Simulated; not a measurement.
Input file for the program:

Input:
```yaml
crystal:
  lattice:
    - [-1.8947241262, 1.8947241262, 4.3331211952]
    - [1.8947241262, -1.8947241262, 4.3331211952]
    - [1.8947241262, 1.8947241262, -4.3331211952]
  atoms:
    - { symbol: Ta, position: [0.0, 0.0, 0.0] }
    - { symbol: Ga, position: [0.5, 0.5, 0.0] }
    - { symbol: Ga, position: [0.75, 0.25, 0.5] }
    - { symbol: Ga, position: [0.25, 0.75, 0.5] }
kpoints:
  mp_grid: { grid: [15, 15, 15] }
hamiltonian:
  xc: r2scan
  pseudopotentials: { kind: paw }
scf:
  occupations: { method: gaussian, width: 0.1 }
relax:
  f_tol: 0.01
  max_steps: 60
  cell: { stress_tol: 0.015 }
output: { eigenvalues: true }
```

Output (shortened):

```
Pseudopotential: Ta, paw, valence charge 13
Pseudopotential: Ga, paw, valence charge 13
Functional definition: r2SCAN
Crystal: 4 atoms, lattice volume = 62.223 Å³
Basis set: ecut = 500 eV, 1587 PW (Γ), exchange–correlation on 160×160×160 points (64 copies of the dense FFT grid, shifted against one another)
Bands: 32, of which v1, the nominal top of the filled ones, is band 26 counted from 1 (25 counted from 0)
Symmetry: 16 space group operations
Space group: I4/mmm (ITA 139), of the structure as read, at distance tolerance 4.0e-5 Å
k-points: 288 of 3375
SCF iter   1: F=—  HF=-21315.888129 eV  |F-HF|=—  |Δ(HF+E_count)|=         —  Δρ=1.24e-2  dr2=3.89e-2  dr2_τ=2.22e-2  ethr=1.77e-3  ⟨swp⟩=5.3  Hψ=40667  notcnv=0
preconditioner: auto → Kerker (q_TF=auto, 2.648 Å⁻¹)
SCF iter   2: F=—  HF=-21315.936405 eV  |F-HF|=—  |Δ(HF+E_count)|=   4.83e-2  Δρ=4.80e-3  dr2=6.90e-3  dr2_τ=2.77e-4  ethr=7.48e-5  ⟨swp⟩=2.0  Hψ=19201  notcnv=0  defer=383
SCF iter   3: F=—  HF=-21315.937105 eV  |F-HF|=—  |Δ(HF+E_count)|=   7.00e-4  Δρ=3.04e-3  dr2=2.34e-3  dr2_τ=7.33e-5  ethr=1.33e-5  ⟨swp⟩=3.0  Hψ=15267  notcnv=0  defer=383
SCF iter   4: F=—  HF=-21315.937493 eV  |F-HF|=—  |Δ(HF+E_count)|=   3.88e-4  Δρ=4.19e-4  dr2=8.89e-5  dr2_τ=1.52e-5  ethr=4.49e-6  ⟨swp⟩=2.0  Hψ=10842  notcnv=0  defer=383
SCF iter   5: F=—  HF=-21315.937589 eV  |F-HF|=—  |Δ(HF+E_count)|=   9.53e-5  Δρ=1.70e-4  dr2=1.63e-5  dr2_τ=8.58e-7  ethr=1.71e-7  ⟨swp⟩=2.0  Hψ=15083  notcnv=0  defer=383
SCF iter   6: F=—  HF=-21315.937606 eV  |F-HF|=—  |Δ(HF+E_count)|=   1.72e-5  Δρ=6.70e-5  dr2=2.31e-6  dr2_τ=2.47e-8  ethr=3.14e-8  ⟨swp⟩=2.0  Hψ=15173  notcnv=0  defer=383
SCF iter   7: F=—  HF=-21315.937605 eV  |F-HF|=—  |Δ(HF+E_count)|=   6.82e-7  Δρ=2.91e-5  dr2=6.28e-7  dr2_τ=1.47e-8  ethr=4.45e-9  ⟨swp⟩=2.0  Hψ=15116  notcnv=0  defer=383
SCF iter   8: F=-21315.937606 eV  HF=-21315.937606 eV  |F-HF|=5.93e-8  |Δ(HF+E_count)|=   6.59e-7  Δρ=1.11e-5  dr2=7.03e-8  dr2_τ=2.88e-9  ethr=1.92e-10  ⟨swp⟩=7.3  Hψ=46696  notcnv=0
SCF 1 converged in 8 iterations: F = -21315.937606 eV  dr2 = 7.03e-8
relax step   1: F+E_penalty+E_count = -21315.93760596 eV  Δ(F+E_penalty+E_count) = +0.000e0 eV  max|allowed force component| = 2.082e-17 eV/Å  Δτ_max = 0.0000 Å  P = -0.020 GPa  Ω = 62.223 Å³  (8 SCF iters, dr2 threshold 1.00e-7 eV, accepted)
Crystal: 4 atoms, lattice volume = 62.215 Å³
iter 1 solved again at ethr=4.06e-9 eV; its pass at ethr=3.10e-3 eV (dr2=2.11e-6 eV) is discarded
SCF iter   1: F=—  HF=-21315.937610 eV  |F-HF|=—  |Δ(HF+E_count)|=         —  Δρ=5.44e-5  dr2=2.72e-6  dr2_τ=2.97e-6  ethr=4.06e-9  ⟨swp⟩=2.6  Hψ=41130  notcnv=0
preconditioner: auto → Kerker (q_TF=auto, 2.648 Å⁻¹)
SCF iter   2: F=—  HF=-21315.937613 eV  |F-HF|=—  |Δ(HF+E_count)|=   2.88e-6  Δρ=2.66e-5  dr2=8.72e-7  dr2_τ=2.11e-8  ethr=4.06e-9  ⟨swp⟩=2.0  Hψ=16393  notcnv=0
SCF iter   3: F=—  HF=-21315.937613 eV  |F-HF|=—  |Δ(HF+E_count)|=   6.03e-8  Δρ=1.17e-5  dr2=1.45e-7  dr2_τ=4.01e-9  ethr=1.68e-9  ⟨swp⟩=2.0  Hψ=10804  notcnv=0
SCF iter   4: F=—  HF=-21315.937613 eV  |F-HF|=—  |Δ(HF+E_count)|=   1.15e-8  Δρ=4.32e-6  dr2=1.63e-8  dr2_τ=5.49e-10  ethr=2.79e-10  ⟨swp⟩=2.8  Hψ=16108  notcnv=0
SCF iter   5: F=-21315.937613 eV  HF=-21315.937613 eV  |F-HF|=8.15e-10  |Δ(HF+E_count)|=  7.28e-11  Δρ=1.94e-6  dr2=1.77e-9  dr2_τ=2.47e-10  ethr=9.16e-12  ⟨swp⟩=4.9  Hψ=33885  notcnv=0
SCF 2 converged in 5 iterations: F = -21315.937613 eV  dr2 = 1.77e-9
relax step   2: F+E_penalty+E_count = -21315.93761256 eV  Δ(F+E_penalty+E_count) = -6.608e-6 eV  max|allowed force component| = 2.255e-17 eV/Å  Δτ_max = 0.0000 Å  P = +0.002 GPa  Ω = 62.215 Å³  energy of the carried Pulay correction = +4.317e-6 eV  (5 SCF …
Crystal: 4 atoms, lattice volume = 62.215 Å³
iter 1 solved again at ethr=4.22e-10 eV; its pass at ethr=3.10e-3 eV (dr2=2.19e-7 eV) is discarded
SCF iter   1: F=—  HF=-21315.937613 eV  |F-HF|=—  |Δ(HF+E_count)|=         —  Δρ=1.96e-5  dr2=3.03e-7  dr2_τ=3.99e-7  ethr=4.22e-10  ⟨swp⟩=2.9  Hψ=41772  notcnv=0
preconditioner: auto → Kerker (q_TF=auto, 2.648 Å⁻¹)
SCF iter   2: F=—  HF=-21315.937614 eV  |F-HF|=—  |Δ(HF+E_count)|=   3.96e-7  Δρ=9.54e-6  dr2=9.42e-8  dr2_τ=2.51e-9  ethr=4.22e-10  ⟨swp⟩=2.0  Hψ=16398  notcnv=0
SCF iter   3: F=—  HF=-21315.937614 eV  |F-HF|=—  |Δ(HF+E_count)|=   1.09e-8  Δρ=3.80e-6  dr2=1.70e-8  dr2_τ=7.42e-10  ethr=1.81e-10  ⟨swp⟩=2.0  Hψ=10697  notcnv=0
SCF iter   4: F=-21315.937614 eV  HF=-21315.937614 eV  |F-HF|=1.22e-9  |Δ(HF+E_count)|=   3.58e-9  Δρ=1.28e-6  dr2=1.64e-9  dr2_τ=7.48e-11  ethr=3.20e-12  ⟨swp⟩=3.5  Hψ=40985  notcnv=0
SCF 3 converged in 4 iterations: F = -21315.937614 eV  dr2 = 1.64e-9
relax step   3: F+E_penalty+E_count = -21315.93761352 eV  Δ(F+E_penalty+E_count) = -9.527e-7 eV  max|allowed force component| = 2.776e-17 eV/Å  Δτ_max = 0.0000 Å  P = +0.001 GPa  Ω = 62.215 Å³  energy of the carried Pulay correction = +4.250e-6 eV  (4 SCF …
Crystal: 4 atoms, lattice volume = 62.215 Å³
iter 1 solved again at ethr=2.59e-9 eV; its pass at ethr=3.10e-3 eV (dr2=1.34e-6 eV) is discarded
SCF iter   1: F=—  HF=-21315.937610 eV  |F-HF|=—  |Δ(HF+E_count)|=         —  Δρ=1.26e-6  dr2=1.63e-9  dr2_τ=2.49e-10  ethr=2.59e-9  ⟨swp⟩=4.0  Hψ=69855  notcnv=0
preconditioner: auto → Kerker (q_TF=auto, 2.648 Å⁻¹)
SCF iter   2: F=—  HF=-21315.937610 eV  |F-HF|=—  |Δ(HF+E_count)|=   4.64e-8  Δρ=9.66e-7  dr2=9.30e-10  dr2_τ=1.90e-11  ethr=3.13e-12  ⟨swp⟩=2.1  Hψ=16710  notcnv=0
SCF iter   3: F=—  HF=-21315.937610 eV  |F-HF|=—  |Δ(HF+E_count)|=  1.02e-10  Δρ=4.72e-7  dr2=2.95e-10  dr2_τ=5.63e-12  ethr=1.79e-12  ⟨swp⟩=2.5  Hψ=15158  notcnv=0
SCF iter   4: F=—  HF=-21315.937610 eV  |F-HF|=—  |Δ(HF+E_count)|=  5.09e-11  Δρ=1.12e-7  dr2=1.09e-11  dr2_τ=5.73e-13  ethr=1.00e-12  ⟨swp⟩=2.3  Hψ=12933  notcnv=0
SCF iter   5: F=-21315.937610 eV  HF=-21315.937610 eV  |F-HF|=3.64e-12  |Δ(HF+E_count)|=  3.64e-12  Δρ=3.26e-8  dr2=7.88e-13  dr2_τ=8.28e-14  ethr=1.00e-12  ⟨swp⟩=5.3  Hψ=39671  notcnv=0
SCF 4 converged in 5 iterations: F = -21315.937610 eV  dr2 = 7.88e-13
relax step   4: F+E_penalty+E_count = -21315.93761001 eV  Δ(F+E_penalty+E_count) = +3.510e-6 eV  max|allowed force component| = 6.939e-18 eV/Å  Δτ_max = 0.0000 Å  P = +0.001 GPa  Ω = 62.215 Å³  stress off target by 1.08e-3 GPa  SCF on the basis re-selected at …
basis re-selected at this cell: Δ(F+E_penalty+E_count) = +3.510e-6 eV, ΔP =  0.000 GPa vs the last step
the relaxation is at rest under the 16 symmetry operations that the run kept from its start: a minimum is not shown …
SCF converged after 5 iterations
Stability not checked: this state was not tested for a lower state beside it, because too few of the mixer's solves of this state at the end of the SCF gave a …
Free energy (F): -21315.937610 eV
Harris-Foulkes:  -21315.937610 eV  (|F-HF|=3.64e-12)
Internal energy: -21315.934028 eV  (E = F + TS)
E sigma→0 (E₀):  -21315.935819 eV
Entropy (-TS):   -0.003582 eV (-0.896 meV/atom)
Fermi energy:    15.408018 eV
--- Per-component energies (eV) ---
  E_band       = -104.288567
  E_kinetic    = 717.369558
  E_local      = -5397.461635  (includes V_loc(G=0)·N_el)
  E_nonlocal   = 1292.686561
  E_hartree    = 2528.499053
  E_xc         = -394.605121
  E_vxc        = -405.717440  (∫ρ·V_xc dr)
  E_paw        = -14431.189785  (= ΣΔE_a)
  E_vpaw       = -1389.358902  (= ΣTr[D̂ρ^β])
  E_aug_tail   = -0.000031  (compensation charges beyond the density's cutoff)
  E_vtau       = 21.195235  (kinetic-family band-sum trace: ∫τ·v_τ [+ j·A + Jᵃ·Aᵃ] dr)
  E_ewald      = -5628.517139
  E_core_change = -2.715490  (= ΣΔE_core)
  E_smearing   = -0.003582  (= −TS)
  E_closure    = 0.000000  (closes the sum)
  Σ components = -21315.937610   (vs F -21315.937610, Δ=0.00e0)
  [band-id]    e_kinetic+e_local+e_nonlocal+2·e_hartree+e_vxc+e_vpaw+e_augmentation_tail+e_vtau = -104.288547   (vs E_band -104.288567, Δ=2.05e-5)
--- Forces (eV/Å), atoms counted from 1 ---
  atom   1  Ta     0.00000000     0.00000000     0.00000000
  atom   2  Ga     0.00000000     0.00000000     0.00000000
  atom   3  Ga     0.00000000     0.00000000     0.00000000
  atom   4  Ga     0.00000000     0.00000000     0.00000000
  max |Σ_I F_I| component: 0.0 eV/Å
--- Stress (GPa, compression-positive) ---
        0.000667       0.000000       0.000000
        0.000000       0.000667       0.000000
        0.000000       0.000000       0.001084
  P = ⅓ Tr σ = 0.0008 GPa (0.008 kbar)
--- Band table (eV; the first three rows and the last of 288) ---
  k-point 0: bands = ["-54.7712", "-20.7396", "-20.7396", "-20.5638", "-0.8818", "-0.7864", "-0.7333", "-0.6580", "-0.6580", "-0.6215", "-0.6133", "-0.5650", "-0.5650", "-0.5457", "-0.3219", "-0.3186", "-0.3186", "-0.2652", "-0.1031", "2.2899", "9.9152", …
  k-point 1: bands = ["-54.7711", "-20.7426", "-20.7418", "-20.5634", "-0.8686", "-0.7777", "-0.7237", "-0.6603", "-0.6551", "-0.6198", "-0.6115", "-0.5718", "-0.5514", "-0.5354", "-0.3318", "-0.3299", "-0.3134", "-0.2725", "-0.1212", "2.4011", "10.0042", …
  k-point 2: bands = ["-54.7708", "-20.7507", "-20.7481", "-20.5623", "-0.8381", "-0.7504", "-0.7013", "-0.6671", "-0.6424", "-0.6167", "-0.6121", "-0.5681", "-0.5192", "-0.5160", "-0.3617", "-0.3479", "-0.3170", "-0.2930", "-0.1657", "2.7334", "10.2484", …
  k-point 287: bands = ["-54.7711", "-20.7424", "-20.7396", "-20.5694", "-0.8458", "-0.8446", "-0.8136", "-0.8126", "-0.7105", "-0.6408", "-0.6286", "-0.5761", "-0.3730", "-0.3688", "-0.3574", "-0.3546", "-0.2697", "-0.2545", "-0.1130", "4.4307", "4.9469", …
--- Relaxed structure (3 steps of the walk, 3 accepted, 1 SCFs on fresh bases) ---
  F+E_penalty+E_count = -21315.93761001 eV   max|allowed force component| = 6.939e-18 eV/Å   (the final SCF, on the basis selected at the relaxed cell)
  cell:  # Å, volume = 62.2148 Å³
    - [-1.8944460437290935, 1.8944460437290935, 4.333806981701715]
    - [1.8944460437290935, -1.8944460437290935, 4.333806981701715]
    - [1.8944460437290935, 1.8944460437290935, -4.333806981701715]
  atoms:
    - { symbol: Ta, position: [0.0, 0.0, 0.0] }
    - { symbol: Ga, position: [0.5, 0.5, 0.0] }
    - { symbol: Ga, position: [0.7500000000000001, 0.24999999999999997, 0.5000000000000001] }
    - { symbol: Ga, position: [0.24999999999999997, 0.7500000000000001, 0.5000000000000001] }
```

Cost: very roughly 2.4 core-minutes on shared cores.

The first step of the workflow began from a Materials Project structure, measured or hypothetical; the Crystallography Open Database files this formula in space group No. 139, but the cells were not matched. Whether it is the stable phase at ambient conditions was not checked. Symmetry was held in the r²SCAN relaxation; whether a distortion lowers the energy is not shown. No spin polarisation was allowed. Scalar-relativistic: spin–orbit coupling is off unless named, which matters more the heavier the elements.

Potentials: the later of the program's two PAW sets.

The program is a plane-wave DFT code.
